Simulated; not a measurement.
SrZn₂Sb₂:
```yaml
crystal:
  lattice:
    - [4.55538, 0.00000, 0.00000]
    - [-2.27769, 3.94508, 0.00000]
    - [0.00000, 0.00000, 7.75618]
  atoms:
    - { symbol: Sr, position: [0.00000, 0.00000, 0.00000] }
    - { symbol: Zn, position: [0.66667, 0.33333, 0.36546] }
    - { symbol: Zn, position: [0.33333, 0.66667, 0.63454] }
    - { symbol: Sb, position: [0.33333, 0.66667, 0.27041] }
    - { symbol: Sb, position: [0.66667, 0.33333, 0.72959] }
```

Relaxed with PBE. PBE in a plane-wave PAW code gives no gap.

**Question.** What gap does HSE06 give on the same cell (PAW)?

**Answer.** 0.31 eV. The hybrid was solved on a coarser mesh and at special points; its gap is the smallest among all of these. On such a mesh it can open a false gap in a semimetal.

| k | v1 PBE | c1 PBE | v1 HSE06 | c1 HSE06 |
|---|---|---|---|---|
| Γ | 0.00 | 0.00 | 0.00 | 0.31 |
| A | -0.70 | -0.36 | ? | ? |
| K | -2.14 | 2.33 | ? | ? |
| H | -1.72 | 1.43 | ? | ? |
| M | -1.42 | 0.21 | -1.51 | 0.74 |
| L | -1.04 | 0.80 | ? | ? |

**Question.** Top valence (v1) and lowest conduction level (c1) in eV from each method's valence maximum (which need not be a listed point): supply the withheld HSE06 values.

**Answer.** 
- H, v1 HSE06: -1.84
- H, c1 HSE06: 2.03
- A, v1 HSE06: -0.71
- A, c1 HSE06: 0.36
- K, v1 HSE06: -2.31
- K, c1 HSE06: 2.87
- L, v1 HSE06: -1.15
- L, c1 HSE06: 1.34

Cost on shared cores: the PBE run (SCF on a 10×10×6 mesh, then bands and DOS) around 2.9 core-minutes (rough), the HSE06 run (SCF on 4×4×2, then a few points) about 5 core-minutes (a rough figure); the tasks are unlike.

Space group P-3m1. The first step of the workflow began from a Materials Project structure, measured or hypothetical; the Crystallography Open Database files this formula in space group No. 164, but the cells were not matched. Its standing as an ambient phase is unchecked. Symmetry was held in the PBE relaxation; of distortions, only those at the zone centre were tested. A small band overlap can be real or an error of a semilocal functional. Spin–orbit coupling is left out wherever it is not named.

Potentials: the later of the program's two PAW sets.
